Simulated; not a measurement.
Calculated with an electronic-structure code: Sr₂MoRuO₆, settings compared

The input file (plane waves):

```yaml
crystal:
  lattice:
    - [-0.001447, 5.521189, 0.0]
    - [5.519871, 0.0, 0.0]
    - [2.759896, 2.759083, -3.927035]
  atoms:
    - { symbol: Sr, position: [0.25154, 0.7515, 0.4998] }
    - { symbol: Sr, position: [0.74846, 0.2485, 0.5002] }
    - { symbol: Mo, position: [0.0, 0.0, 0.0] }
    - { symbol: Ru, position: [0.5, 0.5, 0.0] }
    - { symbol: O, position: [0.23148, 0.2408, 0.50606] }
    - { symbol: O, position: [0.76852, 0.7592, 0.49394] }
    - { symbol: O, position: [0.2188, 0.25862, 0.01536] }
    - { symbol: O, position: [0.7812, 0.74138, 0.98464] }
    - { symbol: O, position: [0.26686, 0.77728, 0.0164] }
    - { symbol: O, position: [0.73314, 0.22272, 0.9836] }
kpoints:
  mp_grid: { grid: [4, 4, 5], shift: [0.5, 0.5, 0.0] }
magnetization:
  spin_polarized: false
scf:
  occupations: { method: fermi_dirac, width: 0.0213 }
hamiltonian:
  pseudopotentials: { kind: paw }
  xc: pbe
basis:
  ecutwfc: 420
output:
  forces: true
  stress: true
  eigenvalues: true
```

The command:

```bash
dft run input.yaml --threads 1 --pin off --max-ram 2560MiB --backend cpu --events-out ev --progress --plain --runs-dir out
```

Origin of the cell: a known structure type with other elements, at an estimated volume, so it need not be a known compound.

Output of this run (shortened):

```
SCF iter   1: F=—  HF=-21334.289038 eV  Δρ=5.94e-3  dr2=7.92e-2  defer=10
SCF iter   2: F=—  HF=-21334.288477 eV  Δρ=2.35e-3  dr2=1.42e-2  defer=123
SCF iter   3: F=—  HF=-21334.288074 eV  Δρ=4.84e-4  dr2=2.79e-4  defer=115
SCF iter   4: F=—  HF=-21334.288088 eV  Δρ=1.49e-4  dr2=3.34e-5  defer=115
SCF iter   5: F=—  HF=-21334.288099 eV  Δρ=3.44e-5  dr2=1.18e-6  defer=115
SCF iter   6: F=—  HF=-21334.288099 eV  Δρ=8.63e-6  dr2=1.15e-7
SCF iter   7: F=-21334.288099 eV  HF=-21334.288099 eV  Δρ=2.31e-6  dr2=7.48e-9
SCF 1 converged in 7 iterations: F = -21334.288099 eV  dr2 = 7.48e-9
SCF converged after 7 iterations
Free energy (F): -21334.288099 eV
Harris-Foulkes:  -21334.288099 eV  (|F-HF|=6.77e-10)
Internal energy: -21334.288039 eV  (E = F + TS)
E sigma→0 (E₀):  -21334.288069 eV
Entropy (-TS):   -0.000061 eV (-0.006 meV/atom)
Fermi energy:    13.995644 eV
--- Per-component energies (eV) ---
  E_band       = -345.734475
  E_kinetic    = 2507.020074
  E_local      = -5986.192738  (includes V_loc(G=0)·N_el)
  E_nonlocal   = 1177.936666
  E_hartree    = 1989.261560
  E_xc         = -1167.293515
  E_vxc        = -1362.718634  (∫ρ·V_xc dr)
  E_paw        = -12999.602315  (= ΣΔE_a)
  E_vpaw       = -660.314866  (= ΣTr[D̂ρ^β])
  E_aug_tail   = 0.014696  (compensation charges beyond the density's cutoff)
  E_ewald      = -6855.432466
  E_smearing   = -0.000061  (= −TS)
  Σ components = -21334.288099   (vs F -21334.288099, Δ=0.00e0)
--- Forces (eV/Å), atoms counted from 1 ---
  atom   1  Sr    -0.023272    -0.095663     0.018397
  atom   2  Sr     0.023272     0.095663    -0.018397
  atom   3  Mo     0.000000     0.000000     0.000000
[… 2 lines left out …]
  atom   6  O     -0.143334    -0.823463     0.455051
  atom   7  O      0.069766    -0.578759     0.710160
  atom   8  O     -0.069766     0.578759    -0.710160
  atom   9  O     -0.282461    -0.095994     0.491042
  atom  10  O      0.282461     0.095994    -0.491042
  max |Σ_I F_I| component: 0.00e0 eV/Å
--- Stress (GPa, compression-positive) ---
        9.911605      -0.262088       0.095913
       -0.262090       8.144887       2.262765
        0.095913       2.262765       9.161005
  P = ⅓ Tr σ = 9.0725 GPa (90.725 kbar)
```

The same input was run again with these changes:

1. `accuracy` default → high; `scf.mixing.algorithm` default → broyden; `scf.mixing.beta` default → 0.2; `scf.mixing.ndim` default → 8
2. `basis.xc_grid` default → 2; `hamiltonian.xc` pbe → revpbe
3. `scf.convergence.dr2_threshold` default → 1.0e-08; `scf.algorithm` default → density_mixing
4. `crystal.atoms[0].symbol` Sr → Xx; `scf.max_iter` default → 50

```tsv
run	end	SCF iterations	P (GPa)	max force component (eV/Å)	moment (μB)	ΔE(σ→0) (meV/atom)
base	converged	7	9.07	0.823	–	0
1	converged	14	9.07	0.823	–	0.00
2	converged	7	12.51	0.832	–	–
3	converged	7	9.07	0.823	–	0.00
4	input refused	0	–	–	–	–
```

Energies are compared only where functional, datasets, charge and starting cell are the same.

Run 2: forces of this functional can be a tenth off on datasets made under PBE.

The base run ran for 11 s on 1 thread of Intel(R) Xeon(R) Platinum 8488C (Sapphire Rapids), on a shared host, peak memory 0.58 GiB, from the program's own first density.
